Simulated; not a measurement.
C in space group Pn-3m (No. 224; C on 2a, C on 8e) under volume change, DFT-r²SCAN with PAW potentials, atoms relaxed at each volume in a fixed cubic cell.

```tsv
V (Å³/atom)	E − E(relaxed) (meV/atom)	P (GPa)	gap on the k-mesh (eV)
10.118	57.6	19.88	4.63
10.451	24.3	12.28	4.60
10.785	5.8	5.70	4.57
11.118	0.0	0.00	4.54
11.452	5.3	-4.94	4.52
11.785	20.1	-9.21	4.48
12.119	43.2	-12.90	4.45
```

Problem. What does a third-order Birch–Murnaghan fit give for V₀, B₀ and B′?

Solution. V₀ = 11.12 Å³/atom, B₀ = 176 GPa, B′ = 3.8.

Problem. How does the gap respond to pressure near equilibrium?

Solution. dE_g/d ln V ≈ -1.0 eV, so dE_g/dP = −(dE_g/d ln V)/B₀ ≈ 5.5 meV/GPa (for the gap sampled on this mesh).

The start of the workflow was typed in or built on a structure type; neither database checked (COD, Materials Project) lists it. It is not the phase usual at ambient conditions (space group No. 194, 227). Symmetry was held in the r²SCAN relaxation; its stability against distortions is not shown here.

Potentials: the earlier of the program's two PAW sets. The files were generated under PBE; for other functionals the program regenerates the frozen cores, and for LDA and PBEsol the local potential too.
